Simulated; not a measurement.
Simulated powder pattern, Cu Kα, λ = 1.54184 Å (kinematic, ideal powder, no thermal factors, no anomalous dispersion; the 30 strongest lines at most, above 1 %, up to 2θ = 90°):

```csv
2θ (°),d (Å),I/Imax (%)
36.41,2.468,81
42.29,2.137,100
61.35,1.511,60
73.48,1.289,32
77.34,1.234,19
```

The pattern belongs to a structure relaxed with plane-wave PAW HSE06.

The compound is ZnO.

### Question
Give the crystal system and the lattice parameters.

### Answer
cubic, Fm-3m; a = 4.274 Å.

This is a known high-pressure phase of the composition, computed here at zero pressure and temperature. The cell was relaxed with HSE06 under the symmetry of its start; its stability against distortions is not shown here. The volume moved by -21 % from the start of the relaxation.

Potentials: the later of the program's two PAW sets.
